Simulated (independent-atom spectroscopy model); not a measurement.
## X-ray reflectivity of TaN / Au / CdTe / Si

Calculated: specular X-ray reflectivity by Parratt recursion with Névot-Croce roughness and Henke factors; no beam divergence or background; θ is the grazing angle of incidence, not 2θ. Photon energy 8047.8 eV; layers from the top.

| layer | density (g/cm³) | thickness (nm) | roughness of its top (nm) |
| --- | --- | --- | --- |
| TaN | 12.94 | 3.96 | 0.38 |
| Au | 18.76 | 18.8 | 0.97 |
| CdTe | 5.07 | 9.65 | 0.9 |
| Si | 2.33 | substrate | 0.44 |

| θ (°) | log₁₀ R |
| --- | --- |
| 0.08 | -0.01 |
| 0.11 | -0.02 |
| 0.14 | -0.02 |
| 0.17 | -0.03 |
| 0.2 | -0.03 |
| 0.23 | -0.04 |
| 0.26 | -0.04 |
| 0.29 | -0.05 |
| 0.32 | -0.06 |
| 0.35 | -0.07 |
| 0.38 | -0.08 |
| 0.41 | -0.10 |
| 0.44 | -0.12 |
| 0.47 | -0.16 |
| 0.5 | -0.22 |
| 0.53 | -0.35 |
| 0.56 | -0.71 |
| 0.59 | -1.22 |
| 0.62 | -1.28 |
| 0.65 | -1.91 |
| 0.68 | -2.70 |
| 0.71 | -2.01 |
| 0.74 | -2.10 |
| 0.77 | -2.77 |
| 0.8 | -2.96 |
| 0.83 | -2.25 |
| 0.86 | -2.07 |
| 0.89 | -2.23 |
| 0.92 | -2.78 |
| 0.95 | -2.86 |
| 0.98 | -2.34 |
| 1.01 | -2.22 |
| 1.04 | -2.37 |
| 1.07 | -2.73 |
| 1.1 | -2.93 |
| 1.13 | -2.76 |
| 1.16 | -2.66 |
| 1.19 | -2.67 |
| 1.22 | -2.76 |
| 1.25 | -2.94 |
| 1.28 | -3.20 |
| 1.31 | -3.28 |
| 1.34 | -3.08 |
| 1.37 | -2.98 |
| 1.4 | -3.10 |
| 1.43 | -3.45 |
| 1.46 | -3.72 |
| 1.49 | -3.50 |
| 1.52 | -3.39 |
| 1.55 | -3.48 |

The reflectivity stays below one half from 0.53° on. Away from its ends the grid shows 6 minima deeper than 0.02 in log₁₀ R, and log₁₀ R is -3.5 at 1.55°.
